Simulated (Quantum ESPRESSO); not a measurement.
Field gradients of K$_{2}$NaCl$_{3}$ from the PAW reconstruction of the field gradient on a scalar-relativistic PBE ground state (a modified build of Quantum ESPRESSO, JTH datasets), 30 Ha, k-mesh 7×7×7 through Γ:

```xyz
6
Lattice="-2.2028 2.2028 9.1674 2.2028 -2.2028 9.1674 2.2028 2.2028 -9.1674" Properties=species:S:1:pos:R:3 pbc="T T T"
K      0.0000     0.0000     6.1286
K      0.0000     0.0000    12.2062
Na     0.0000     0.0000     0.0000
Cl     0.0000     0.0000    15.4395
Cl     0.0000     0.0000     2.8952
Cl     0.0000     0.0000     9.1674
```
The cell comes from the Materials Project (a computed structure). It is K2NaCl3 in I4/mmm; whether this form has been observed was not checked. Stability against distortions was not tested.

Vzz is the sum of three terms, each taken along its main axis: the smooth valence density, the ions (nucleus and frozen core) with the augmentation charges of all other spheres, and the all-electron minus smooth density in the atom's own sphere. The split hangs on the datasets.  Cores are frozen. Against all-electron runs on small test molecules, this scheme's |Vzz| missed by −3 to −9 % on Cl. Na had no test against all-electron runs.

```json
[
 {"site": "Na (atom 3)", "smooth valence density": "-0.061", "ions and other spheres": "0.058", "own sphere": "___", "Vzz (a.u.)": "___"},
 {"site": "Cl1 (atoms 4, 5)", "smooth valence density": "0.035", "ions and other spheres": "-0.025", "own sphere": "___", "Vzz (a.u.)": "___"},
 {"site": "Cl2 (atom 6)", "smooth valence density": "-0.092", "ions and other spheres": "0.074", "own sphere": "___", "Vzz (a.u.)": "___"}
]
```

Task: Some entries are withheld; supply them.

Result: 
- Na (atom 3), own sphere: -0.045
- Na (atom 3), Vzz (a.u.): -0.048
- Cl1 (atoms 4, 5), own sphere: 0.130
- Cl1 (atoms 4, 5), Vzz (a.u.): 0.141
- Cl2 (atom 6), own sphere: -0.216
- Cl2 (atom 6), Vzz (a.u.): -0.235
